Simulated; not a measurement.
Ni (fcc (Cu type), space group No. 225) at seven volumes, the unnamed program at the PBEsol level (PAW), scaled uniformly, in the non-magnetic state. One row is withheld.

| V (Å³/atom) | P (GPa) |
|---|---|
| 9.400 | 27.72 |
| 9.710 | 16.82 |
| 10.020 | ? |
| 10.330 | -0.02 |
| 10.639 | -6.46 |
| 10.949 | -11.87 |
| 11.259 | -16.39 |

Question: Fit the shown pressures and predict the withheld one.

Answer: Third-order Birch–Murnaghan: P = (3/2)B₀(x^(7/2) − x^(5/2))[1 + (3/4)(B′ − 4)(x − 1)] with x = (V₀/V)^(2/3). Least squares on the six rows gives V₀ = 10.329 Å³/atom, B₀ = 234.2 GPa, B′ = 4.83. At V = 10.020, x = 1.0205 and P = 7.66 GPa. The run itself gave 7.66 GPa.

Space group Fm-3m (fcc (Cu type)). The PBEsol relaxation kept the symmetry of its start. Nickel's ground state is ferromagnetic, so the fitted V₀, B₀ and B′ describe a non-magnetic state above it.

Potentials: the earlier of the program's two PAW sets. The files were generated under PBE; for other functionals the program regenerates the frozen cores, and for LDA and PBEsol the local potential too.
